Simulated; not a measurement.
According to plane-wave PAW HSE06, Si in the hexagonal phase (P6_3/mmc; Si on 4f) relaxes to a = 3.833 Å, c = 6.326 Å. Si has 4 nearest neighbours from 2.35 Å (tetrahedral).

The Kohn–Sham gap is 0.96 eV (indirect). The valence maximum lies at Γ and the conduction minimum at M (3 equivalent valleys).

An equation-of-state fit gives a bulk modulus of 98.1 GPa.

The first step of the workflow began from a Materials Project structure, measured or hypothetical; the Crystallography Open Database copy checked does not list it. It is not the phase usual at ambient conditions (space group No. 227). Symmetry was held in the HSE06 relaxation; its stability against distortions is not shown here. The hybrid was solved on a coarse mesh, the path and, where they were found, the r²SCAN edge points; its band edges are the extreme levels among these.

Potentials: the earlier of the program's two PAW sets. The files were generated under PBE; for other functionals the program regenerates the frozen cores, and for LDA and PBEsol the local potential too.
